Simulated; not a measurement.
# Polymorphs and borrowed structures of BaBr2

BaBr2 was placed in 4 structures, taken from a database of computed structures, borrowed from other compounds or built from prototypes, and relaxed with PBEsol and then r2SCAN+rVV10 in a plane-wave code, symmetry kept. Energies are static, from a final single point; gaps are the least over its mesh and special points. Computed values for non-magnetic cells; some structures come from databases, others from prototypes and may be hypothetical.

```
                        start   ends in  volume (Å³/atom)  energy, r2SCAN+rVV10 (meV/atom)  gap, r2SCAN+rVV10 (eV)    shaken (PBEsol)
                      anatase  I4_1/amd             50.19                              175                    5.30  returns (6 atoms)
                 3R-MoS2 type       R3m             40.31                              264                    3.94  returns (6 atoms)
database cell Pnma (12 atoms)      Pnma             33.60                                0                    4.68         not tested
                 2H-MoS2 type  P6_3/mmc             39.82                              259                    3.84  returns (6 atoms)
```
Energies count from the lowest cell; the last column tells what a randomly displaced small cell does when relaxed without symmetry, which tests only the distortions that fit it.

Of the symmetric cells the lowest is the one started from database cell Pnma (12 atoms), which ends in Pnma (No. 62), 175 meV an atom below the next (anatase). Other structures, not tried here, could lie lower.

The cells in order of energy (the first three):
- database cell Pnma (12 atoms): Pnma, 33.60 Å³ an atom. Ba has 9 Br at 3.21–3.72 Å; Br has 5 Ba at 3.39–3.72 Å; Br has 4 Ba at 3.21–3.29 Å.
- anatase: I4_1/amd, 50.19 Å³ an atom. Ba has 6 Br at 3.20–3.22 Å; Br has 3 Ba at 3.20–3.22 Å.
- 2H-MoS2 type: P6_3/mmc, 39.82 Å³ an atom. Around Ba lie 6 Br at 3.24 Å; around Br lie 3 Ba at 3.24 Å.

The lowest symmetric cell:
```yaml
crystal:
  lattice:
    - [8.22684, 0.00000, 0.00000]
    - [0.00000, 4.94160, 0.00000]
    - [0.00000, 0.00000, 9.91804]
  atoms:
    - { symbol: Ba, position: [0.24825, 0.25000, 0.88095] }
    - { symbol: Ba, position: [0.75175, 0.75000, 0.11905] }
    - { symbol: Ba, position: [0.74825, 0.25000, 0.61905] }
    - { symbol: Ba, position: [0.25175, 0.75000, 0.38095] }
    - { symbol: Br, position: [0.02866, 0.25000, 0.17050] }
    - { symbol: Br, position: [0.97134, 0.75000, 0.82950] }
    - { symbol: Br, position: [0.52866, 0.25000, 0.32950] }
    - { symbol: Br, position: [0.47134, 0.75000, 0.67050] }
    - { symbol: Br, position: [0.35624, 0.75000, 0.06924] }
    - { symbol: Br, position: [0.64376, 0.25000, 0.93076] }
    - { symbol: Br, position: [0.85624, 0.75000, 0.43076] }
    - { symbol: Br, position: [0.14376, 0.25000, 0.56924] }
```

Spin-orbit coupling is left out.

Wall times with 3 to 12 atoms in the input: PBEsol relaxation (7 runs), 19 to 53 s each; r2SCAN+rVV10 single point (4 runs), 19 to 44 s each; r2SCAN+rVV10 relaxation (4 runs), 56 s to 2.9 min each. They ran on 2 to 4 threads of various Arm Neoverse and Intel Xeon processors. Launch command of the longest: `dft run input.yaml --threads 2 --pin off --max-ram 2211MiB --backend cpu --events-out ev --progress --plain --runs-dir out`. This isn't a like-for-like benchmark. The hosts were shared, and the program was a development build.
